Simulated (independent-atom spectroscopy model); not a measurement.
Calculated for a thin film: kinematic factor at the mean atomic weight, Rutherford cross section in the laboratory frame with L'Ecuyer screening, area = atoms × cross section. Energy loss, isotope splitting and nuclear resonances are left out, resolution is ideal, and atoms about as light as the ion give no peak. Conditions: 1.5 MeV ⁴He ions, scattering angle 165°.

Question: Which composition gives this spectrum?

```
energy (keV)  relative intensity
        1197                13.3
        1362               100.0
```

In this model the signal per atom, relative to the largest, is 0.222 for the peak at 1197, 1.00 for the peak at 1362.

A. DyGa₂
B. Dy₅Ga₃
C. DyGa₃
D. DyGa₆

Answer: B. Assignments: 1197 Ga, 1362 Dy. Intensity over signal per atom gives Ga 13.3/0.222 ≈ 60, Dy 100.0/1.00 ≈ 100, in the ratio 3 : 5.
